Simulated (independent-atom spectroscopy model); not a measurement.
X-ray reflectivity of LiF / WS₂ / HfN / SiO₂

Model calculation of the specular X-ray reflectivity by Parratt recursion with Névot-Croce roughness and Henke factors; no beam divergence or background; θ is the grazing angle of incidence, not 2θ. Photon energy 6930.3 eV; layers from the top.

```tsv
layer	density (g/cm³)	thickness (nm)	roughness of its top (nm)
LiF	2.59	28	0.47
WS₂	6.53	10.5	0.89
HfN	13.11	6.12	0.47
SiO₂	2.2	substrate	0.32
```

(θ (°), log₁₀ R): (0.080, 0.00), (0.110, 0.00), (0.140, 0.00), (0.170, 0.00), (0.200, -0.01), (0.230, -0.01), (0.260, -0.02), (0.290, -0.13), (0.320, -0.13), (0.350, -0.12), (0.380, -0.27), (0.410, -0.37), (0.440, -0.39), (0.470, -0.77), (0.500, -1.02), (0.530, -0.84), (0.560, -0.97), (0.590, -0.85), (0.620, -0.78), (0.650, -0.96), (0.680, -1.24), (0.710, -1.29), (0.740, -1.46), (0.770, -1.99), (0.800, -2.13), (0.830, -1.93), (0.860, -2.17), (0.890, -2.56), (0.920, -2.38), (0.950, -2.48), (0.980, -3.30), (1.010, -3.67), (1.040, -3.20), (1.070, -3.46), (1.100, -2.81), (1.130, -2.49), (1.160, -2.57), (1.190, -2.85), (1.220, -2.73), (1.250, -2.61)

The reflectivity stays below one half from 0.41° on. Away from its ends the grid shows 7 minima deeper than 0.02 in log₁₀ R, and log₁₀ R is -2.6 at 1.25°. Above the critical angle this step would barely resolve the fastest fringes.
